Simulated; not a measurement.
## How much do the gradients of MnMo6Se8 depend on the method?

Cell: a computed structure from the Materials Project (it need not be an observed phase).

```cif
data_MnMo6Se8
_symmetry_space_group_name_H-M 'R-3:H'
_symmetry_Int_Tables_number 148
_cell_length_a 9.6578
_cell_length_b 9.6578
_cell_length_c 11.1092
_cell_angle_alpha 90.000
_cell_angle_beta 90.000
_cell_angle_gamma 120.000
loop_
_atom_site_label
_atom_site_type_symbol
_atom_site_symmetry_multiplicity
_atom_site_Wyckoff_symbol
_atom_site_fract_x
_atom_site_fract_y
_atom_site_fract_z
Mn Mn 3 a 0.0000 0.0000 0.0000
Mo Mo 18 f 0.1510 0.1718 0.3970
Se8 Se 18 f 0.9522 0.2864 0.4143
Se10 Se 6 c 0.0000 0.0000 0.2140
```

One atom of each set is listed; the run and its k-mesh use a cell of 15 atoms with edges of 6.69, 6.69, 6.69 Å.

First run. All values are calculated (DFT, PBE, plane waves and PAW, scalar-relativistic, collinear spin, 420 eV cutoff, Γ-centred 5×5×5 k-points, Fermi–Dirac smearing 0.05 eV), not measured. Start moments as typed (μB): 4 on each Mn, none on the rest.

```csv
site,V_zz (10²¹ V/m²),η,m (μB)
Mn,-11.03,0.00,3.92
Mo,3.21,0.68,-0.01
Se8,-9.40,0.30,0.00
Se10,5.35,0.00,-0.01
```

Second run. The same atoms and settings, except that the functional is r2SCAN and the cutoff is 500 eV.

Problem. What does the second run give?

Solution. 

```tsv
site	V_zz	η	change of V_zz	m (μB)
Mn	-11.97	0.00	-0.94	4.15
Mo	3.33	0.59	+0.12	-0.02
Se8	-9.32	0.30	+0.08	0.00
Se10	5.55	0.00	+0.20	-0.01
```

The largest change of V_zz is on Mn, from -11.03 to -11.97. In per cent, |V_zz| changes by +9 on Mn, +4 on Mo, -1 to +4 on Se (all sites that start above 2). The absolute magnetisation of the cell goes from 4.9 to 5.2 μB.

With no gap above 0.1 eV, as in a metal, the gradients can converge slowly in k. Without spin–orbit coupling (the program notes it for Mo) the gradients can shift by some per cent, and by up to a factor of two, as the program warns. Semilocal functionals can leave a metal where correlation in the d or f shell opens a gap in the real compound, and that would change the values at and beside Mn and Mo. All moments are parallel here, as the start or the cell imposes; many such compounds order antiparallel, where fields and spin densities carried over to other atoms largely cancel. The magnetic order is the one that the run reached from its start moments, not necessarily the measured one.
For the first run: The largest force is 0.9 eV/Å, so the atoms aren't at the calculated equilibrium and relaxing them would move these values.
For the second run: The largest force is 1.2 eV/Å, so the atoms aren't at the calculated equilibrium and relaxing them would move these values. The program didn't check the stability of this electronic state in full, so a lower one may lie near.

Timing: of two timed runs behind this (inputs of 15 atoms), the shorter took 6.4 min of wall time and the longer 16 min, on one thread of Intel Xeon at 2.5 GHz (Skylake/Cascade Lake). Launch command: `dft run input.yaml --threads 1 --pin off --max-ram 3072MiB --backend cpu --events-out ev --progress --plain --runs-dir out`. The hosts were shared, and the program was a development build.
